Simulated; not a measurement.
Input:

Input:
```yaml
crystal:
  lattice:
    - [3.2713965844, 0.0, 0.0]
    - [-1.6356982922, 2.8331125479, 0.0]
    - [0.0, 0.0, 11.5542703331]
  atoms:
    - { symbol: Ta, position: [0.0, 0.0, 0.25] }
    - { symbol: Ta, position: [0.0, 0.0, 0.75] }
    - { symbol: S, position: [0.3333333333, 0.6666666667, 0.115791719] }
    - { symbol: S, position: [0.6666666667, 0.3333333333, 0.884208281] }
    - { symbol: S, position: [0.6666666667, 0.3333333333, 0.615791719] }
    - { symbol: S, position: [0.3333333333, 0.6666666667, 0.384208281] }
kpoints:
  mp_grid: { grid: [14, 14, 4] }
basis: { xc_grid: 2 }
hamiltonian:
  xc: lda
  pseudopotentials: { kind: paw }
scf:
  occupations: { method: gaussian, width: 0.05 }
relax:
  f_tol: 0.002
  max_steps: 60
  cell: { stress_tol: 0.015 }
output: { eigenvalues: true }
```

Output (shortened):

```
Pseudopotential: Ta, paw, valence charge 13
Pseudopotential: S, paw, valence charge 6
Functional definition: SPW92
Crystal: 6 atoms, lattice volume = 107.088 Å³
Basis set: ecut = 420 eV, 2127 PW (Γ), exchange–correlation on 48×48×160 points (8 copies of the dense FFT grid, shifted against one another)
Bands: 31, of which v1, the nominal top of the filled ones, is band 25 counted from 1 (24 counted from 0)
Symmetry: 24 space group operations
Space group: P63/mmc (ITA 194), of the structure as read, at distance tolerance 4.7e-5 Å
k-points: 72 of 784
SCF iter   1: F=—  HF=-22850.161951 eV  |F-HF|=—  |Δ(HF+E_count)|=         —  Δρ=9.00e-3  dr2=1.47e-1  ethr=1.77e-3  ⟨swp⟩=5.9  Hψ=10127  notcnv=0  defer=9
preconditioner: auto → Kerker (q_TF=auto, 2.403 Å⁻¹)
SCF iter   2: F=—  HF=-22850.145832 eV  |F-HF|=—  |Δ(HF+E_count)|=   1.61e-2  Δρ=5.07e-3  dr2=4.31e-2  ethr=2.93e-4  ⟨swp⟩=1.3  Hψ=2840  notcnv=0  defer=45
SCF iter   3: F=—  HF=-22850.139180 eV  |F-HF|=—  |Δ(HF+E_count)|=   6.65e-3  Δρ=4.59e-4  dr2=1.92e-4  ethr=8.62e-5  ⟨swp⟩=2.0  Hψ=3113  notcnv=0  defer=51
SCF iter   4: F=—  HF=-22850.139193 eV  |F-HF|=—  |Δ(HF+E_count)|=   1.20e-5  Δρ=9.60e-5  dr2=2.17e-5  ethr=3.83e-7  ⟨swp⟩=2.2  Hψ=3265  notcnv=0  defer=51
SCF iter   5: F=—  HF=-22850.139192 eV  |F-HF|=—  |Δ(HF+E_count)|=   3.14e-7  Δρ=3.27e-5  dr2=3.67e-6  ethr=4.34e-8  ⟨swp⟩=1.4  Hψ=2559  notcnv=0  defer=62
SCF iter   6: F=—  HF=-22850.139192 eV  |F-HF|=—  |Δ(HF+E_count)|=   1.99e-7  Δρ=7.16e-6  dr2=1.26e-7  ethr=7.34e-9  ⟨swp⟩=2.0  Hψ=2939  notcnv=0  defer=62
SCF iter   7: F=-22850.139192 eV  HF=-22850.139192 eV  |F-HF|=8.69e-10  |Δ(HF+E_count)|=   2.24e-8  Δρ=1.44e-6  dr2=3.08e-9  ethr=2.00e-10  ⟨swp⟩=9.3  Hψ=9024  notcnv=0
SCF 1 converged in 7 iterations: F = -22850.139192 eV  dr2 = 3.08e-9
relax step   1: F+E_penalty+E_count = -22850.13919199 eV  Δ(F+E_penalty+E_count) = +0.000e0 eV  max|allowed force component| = 8.186e-3 eV/Å  Δτ_max = 0.0000 Å  P = -0.040 GPa  Ω = 107.088 Å³  (7 SCF iters, dr2 threshold 1.00e-7 eV, accepted)
Crystal: 6 atoms, lattice volume = 106.791 Å³
Basis set: ecut = 420 eV, 2103 PW (Γ), exchange–correlation on 48×48×160 points (8 copies of the dense FFT grid, shifted against one another)
iter 1 solved again at ethr=2.15e-6 eV; its pass at ethr=3.10e-3 eV (dr2=1.08e-3 eV) is discarded
SCF iter   1: F=—  HF=-22850.139266 eV  |F-HF|=—  |Δ(HF+E_count)|=         —  Δρ=4.50e-4  dr2=1.03e-3  ethr=2.15e-6  ⟨swp⟩=2.8  Hψ=11175  notcnv=0
preconditioner: auto → Kerker (q_TF=auto, 2.404 Å⁻¹)
SCF iter   2: F=—  HF=-22850.139156 eV  |F-HF|=—  |Δ(HF+E_count)|=   1.10e-4  Δρ=2.34e-4  dr2=3.24e-4  ethr=2.07e-6  ⟨swp⟩=1.0  Hψ=2232  notcnv=0
SCF iter   3: F=—  HF=-22850.139091 eV  |F-HF|=—  |Δ(HF+E_count)|=   6.52e-5  Δρ=6.61e-5  dr2=2.38e-5  ethr=6.48e-7  ⟨swp⟩=2.4  Hψ=2952  notcnv=0
SCF iter   4: F=—  HF=-22850.139080 eV  |F-HF|=—  |Δ(HF+E_count)|=   1.04e-5  Δρ=2.77e-5  dr2=1.54e-6  ethr=4.77e-8  ⟨swp⟩=2.0  Hψ=3126  notcnv=0
SCF iter   5: F=—  HF=-22850.139083 eV  |F-HF|=—  |Δ(HF+E_count)|=   2.34e-6  Δρ=4.75e-6  dr2=3.79e-8  ethr=3.09e-9  ⟨swp⟩=2.2  Hψ=2925  notcnv=0
SCF iter   6: F=-22850.139083 eV  HF=-22850.139083 eV  |F-HF|=2.80e-10  |Δ(HF+E_count)|=   5.05e-9  Δρ=1.01e-6  dr2=1.67e-9  ethr=3.71e-11  ⟨swp⟩=5.3  Hψ=8014  notcnv=0
SCF 2 converged in 6 iterations: F = -22850.139083 eV  dr2 = 1.67e-9
relax step   2: F+E_penalty+E_count = -22850.13908270 eV  Δ(F+E_penalty+E_count) = +1.093e-4 eV  max|allowed force component| = 2.039e-2 eV/Å  Δτ_max = 0.0032 Å  P = +0.076 GPa  Ω = 106.791 Å³  energy of the carried Pulay correction = +5.073e-5 eV  (6 SCF …
Crystal: 6 atoms, lattice volume = 106.988 Å³
iter 1 solved again at ethr=9.81e-7 eV; its pass at ethr=3.10e-3 eV (dr2=4.91e-4 eV) is discarded
SCF iter   1: F=—  HF=-22850.139328 eV  |F-HF|=—  |Δ(HF+E_count)|=         —  Δρ=3.02e-4  dr2=4.69e-4  ethr=9.81e-7  ⟨swp⟩=2.8  Hψ=11199  notcnv=0
preconditioner: auto → Kerker (q_TF=auto, 2.403 Å⁻¹)
SCF iter   2: F=—  HF=-22850.139280 eV  |F-HF|=—  |Δ(HF+E_count)|=   4.82e-5  Δρ=1.57e-4  dr2=1.46e-4  ethr=9.38e-7  ⟨swp⟩=1.0  Hψ=2232  notcnv=0
SCF iter   3: F=—  HF=-22850.139251 eV  |F-HF|=—  |Δ(HF+E_count)|=   2.90e-5  Δρ=4.46e-5  dr2=1.11e-5  ethr=2.93e-7  ⟨swp⟩=2.5  Hψ=2958  notcnv=0
SCF iter   4: F=—  HF=-22850.139247 eV  |F-HF|=—  |Δ(HF+E_count)|=   4.05e-6  Δρ=1.89e-5  dr2=7.26e-7  ethr=2.22e-8  ⟨swp⟩=2.0  Hψ=3131  notcnv=0
SCF iter   5: F=—  HF=-22850.139246 eV  |F-HF|=—  |Δ(HF+E_count)|=   1.98e-7  Δρ=3.23e-6  dr2=1.79e-8  ethr=1.45e-9  ⟨swp⟩=2.2  Hψ=2965  notcnv=0
SCF iter   6: F=—  HF=-22850.139246 eV  |F-HF|=—  |Δ(HF+E_count)|=   2.23e-9  Δρ=6.87e-7  dr2=7.97e-10  ethr=3.58e-11  ⟨swp⟩=2.1  Hψ=3087  notcnv=0
SCF iter   7: F=—  HF=-22850.139246 eV  |F-HF|=—  |Δ(HF+E_count)|=  2.44e-10  Δρ=1.44e-7  dr2=3.36e-11  ethr=1.59e-12  ⟨swp⟩=2.4  Hψ=3118  notcnv=0
SCF iter   8: F=-22850.139246 eV  HF=-22850.139246 eV  |F-HF|=7.28e-12  |Δ(HF+E_count)|=  1.46e-11  Δρ=2.00e-8  dr2=4.72e-13  ethr=1.00e-12  ⟨swp⟩=5.8  Hψ=9339  notcnv=0
SCF 3 converged in 8 iterations: F = -22850.139246 eV  dr2 = 4.72e-13
relax step   3: F+E_penalty+E_count = -22850.13924646 eV  Δ(F+E_penalty+E_count) = -5.447e-5 eV  max|allowed force component| = 7.823e-5 eV/Å  Δτ_max = 0.0011 Å  P = -0.001 GPa  Ω = 106.988 Å³  energy of the carried Pulay correction = +1.702e-5 eV  (8 SCF iters, accepted)
Crystal: 6 atoms, lattice volume = 106.988 Å³
iter 1 solved again at ethr=7.60e-8 eV; its pass at ethr=3.10e-3 eV (dr2=3.80e-5 eV) is discarded
SCF iter   1: F=—  HF=-22850.139227 eV  |F-HF|=—  |Δ(HF+E_count)|=         —  Δρ=1.29e-6  dr2=1.24e-9  ethr=7.60e-8  ⟨swp⟩=3.2  Hψ=16118  notcnv=0
preconditioner: auto → Kerker (q_TF=auto, 2.403 Å⁻¹)
SCF iter   2: F=—  HF=-22850.139227 eV  |F-HF|=—  |Δ(HF+E_count)|=   6.16e-7  Δρ=6.87e-7  dr2=2.27e-10  ethr=2.49e-12  ⟨swp⟩=3.8  Hψ=5945  notcnv=0
SCF iter   3: F=—  HF=-22850.139227 eV  |F-HF|=—  |Δ(HF+E_count)|=  2.55e-11  Δρ=4.67e-7  dr2=9.81e-11  ethr=1.00e-12  ⟨swp⟩=1.0  Hψ=2232  notcnv=0
iter 4 did not close the SCF: its close was put off for the readings that it lacked (scf_convergence_deferred on its scf_iter line)
SCF iter   4: F=-22850.139227 eV  HF=-22850.139227 eV  |F-HF|=3.64e-12  |Δ(HF+E_count)|=  1.46e-11  Δρ=2.89e-8  dr2=7.06e-13  ethr=1.00e-12  ⟨swp⟩=1.2  Hψ=2367  notcnv=0
iter 5 did not close the SCF: its close was put off for the readings that it lacked (scf_convergence_deferred on its scf_iter line)
SCF iter   5: F=-22850.139227 eV  HF=-22850.139227 eV  |F-HF|=1.82e-11  |Δ(HF+E_count)|=  1.46e-11  Δρ=1.27e-8  dr2=4.51e-13  ethr=1.00e-12  ⟨swp⟩=1.0  Hψ=2232  notcnv=0
iter 6 did not close the SCF: its close was put off for the readings that it lacked (scf_convergence_deferred on its scf_iter line)
SCF iter   6: F=-22850.139227 eV  HF=-22850.139227 eV  |F-HF|=1.09e-11  |Δ(HF+E_count)|=  3.64e-12  Δρ=8.07e-9  dr2=1.05e-13  ethr=1.00e-12  ⟨swp⟩=1.0  Hψ=2232  notcnv=0
iter 7 did not close the SCF: its close was put off for the readings that it lacked (scf_convergence_deferred on its scf_iter line)
SCF iter   7: F=-22850.139227 eV  HF=-22850.139227 eV  |F-HF|=1.09e-11  |Δ(HF+E_count)|=  7.28e-12  Δρ=5.56e-9  dr2=5.67e-14  ethr=1.00e-12  ⟨swp⟩=1.0  Hψ=2232  notcnv=0
SCF iter   8: F=-22850.139227 eV  HF=-22850.139227 eV  |F-HF|=0.00e0  |Δ(HF+E_count)|=  3.64e-12  Δρ=2.73e-9  dr2=1.23e-14  ethr=1.00e-12  ⟨swp⟩=3.0  Hψ=6773  notcnv=0
SCF 4 converged in 8 iterations: F = -22850.139227 eV  dr2 = 1.23e-14
relax step   4: F+E_penalty+E_count = -22850.13922748 eV  Δ(F+E_penalty+E_count) = +1.899e-5 eV  max|allowed force component| = 7.389e-5 eV/Å  Δτ_max = 0.0000 Å  P = -0.001 GPa  Ω = 106.988 Å³  stress off target by 1.84e-3 GPa  SCF on the basis re-selected at …
basis re-selected at this cell: Δ(F+E_penalty+E_count) = +1.899e-5 eV, ΔP =  0.000 GPa vs the last step
the relaxation is at rest under the 24 symmetry operations that the run kept from its start: a minimum is not shown …
SCF converged after 8 iterations
Stability not checked: this state was not tested for a lower state beside it, because too few of the mixer's solves of this state at the end of the SCF gave a …
Free energy (F): -22850.139227 eV
Harris-Foulkes:  -22850.139227 eV  (|F-HF|=0.00e0)
Internal energy: -22850.132985 eV  (E = F + TS)
E sigma→0 (E₀):  -22850.136106 eV
Entropy (-TS):   -0.006242 eV (-1.040 meV/atom)
Fermi energy:    10.642878 eV
--- Per-component energies (eV) ---
  E_band       = -330.049903
  E_kinetic    = 1168.532865
  E_local      = -2560.705122  (includes V_loc(G=0)·N_el)
  E_nonlocal   = 158.826754
  E_hartree    = 963.258239
  E_xc         = -822.408733
  E_vxc        = -763.838640  (∫ρ·V_xc dr)
  E_paw        = -18573.768467  (= ΣΔE_a)
  E_vpaw       = -259.382547  (= ΣTr[D̂ρ^β])
  E_aug_tail   = 0.000309  (compensation charges beyond the density's cutoff)
  E_ewald      = -3184.999426
  E_core_change = 1.130596  (= ΣΔE_core)
  E_smearing   = -0.006242  (= −TS)
  E_closure    =  0.000000  (closes the sum)
  Σ components = -22850.139227   (vs F -22850.139227, Δ=0.00e0)
  [band-id]    e_kinetic+e_local+e_nonlocal+2·e_hartree+e_vxc+e_vpaw+e_augmentation_tail = -330.049902   (vs E_band -330.049903, Δ=1.04e-6)
--- Forces (eV/Å), atoms counted from 1 ---
  atom   1  Ta     0.00000000     0.00000000     0.00000000
  atom   2  Ta     0.00000000     0.00000000     0.00000000
  atom   3  S      0.00000000     0.00000000     0.00007389
  atom   4  S      0.00000000     0.00000000    -0.00007389
  atom   5  S      0.00000000     0.00000000     0.00007389
  atom   6  S      0.00000000     0.00000000    -0.00007389
  max |Σ_I F_I| component: 2.31e-17 eV/Å
--- Stress (GPa, compression-positive) ---
       -0.000954       0.000000       0.000000
        0.000000      -0.000954       0.000000
        0.000000       0.000000      -0.001838
  P = ⅓ Tr σ = -0.0012 GPa (-0.012 kbar)
--- Band table (eV; the first three rows and the last of 72) ---
  k-point 0: bands = ["-57.0763", "-57.0763", "-23.6525", "-23.6522", "-23.4905", "-23.4905", "-23.4904", "-23.4904", "-3.8819", "-3.4110", "-2.4276", "-1.5745", "3.9368", "5.6711", "7.6779", "8.1237", "8.1237", "8.1948", "8.1948", "9.3199", "9.3199", …
  k-point 1: bands = ["-57.0763", "-57.0763", "-23.6525", "-23.6523", "-23.4905", "-23.4905", "-23.4904", "-23.4904", "-3.8334", "-3.5149", "-2.2737", "-1.6861", "4.1272", "5.2852", "8.1335", "8.1335", "8.1516", "8.1838", "8.1838", "9.3298", "9.3298", …
  k-point 2: bands = ["-57.0763", "-57.0763", "-23.6524", "-23.6524", "-23.4905", "-23.4905", "-23.4905", "-23.4905", "-3.6973", "-3.6973", "-1.9633", "-1.9633", "4.6339", "4.6339", "8.1580", "8.1580", "8.1580", "8.1580", "9.0742", "9.0742", "9.3524", …
  k-point 71: bands = ["-57.0556", "-57.0556", "-23.7870", "-23.7870", "-23.7142", "-23.7142", "-23.5687", "-23.5687", "-1.4778", "-1.4778", "-1.3171", "-1.3171", "5.3125", "5.3125", "5.5630", "5.5630", "6.5359", "6.5359", "7.1305", "7.1305", "7.7758", …
--- Relaxed structure (3 steps of the walk, 2 accepted, 1 SCFs on fresh bases) ---
  F+E_penalty+E_count = -22850.13922748 eV   max|allowed force component| = 7.389e-5 eV/Å   (the final SCF, on the basis selected at the relaxed cell)
  cell:  # Å, volume = 106.9880 Å³
    - [3.2701320955004385, 0.0, 0.0]
    - [-1.6350660477502192, 2.83201746843422, 0.0]
    - [0.0, 0.0, 11.55243902419503]
  atoms:
    - { symbol: Ta, position: [0.0, 0.0, 0.25] }
    - { symbol: Ta, position: [0.0, 0.0, 0.75] }
    - { symbol: S, position: [0.3333333333333333, 0.6666666666666666, 0.11569778740140683] }
    - { symbol: S, position: [0.6666666666666666, 0.3333333333333333, 0.8843022125985932] }
    - { symbol: S, position: [0.6666666666666666, 0.3333333333333333, 0.6156977874014069] }
    - { symbol: S, position: [0.3333333333333333, 0.6666666666666666, 0.3843022125985931] }
```

Cost: about 40 core-seconds (a rough figure) on shared cores.

Space group P6_3/mmc. The workflow started from a Materials Project entry (that database holds measured and hypothetical structures alike); the Crystallography Open Database files this formula in space group No. 194, but the cells were not matched. It is the 2H polytype of TaS2, with Ta in trigonal prisms of S, which is stable at ambient conditions; the 1T polytype (space group No. 164) is metastable there. The cell was relaxed with LDA under the symmetry of its start; its stability against distortions is not shown here. The run is not spin-polarised. A crystal of weakly bound layers computed without a dispersion correction: the cell and the soft elastic constants depend strongly on that. Scalar-relativistic: spin–orbit coupling is off unless named, which matters more the heavier the elements.

Potentials: the later of the program's two PAW sets.

The program is a plane-wave DFT code.
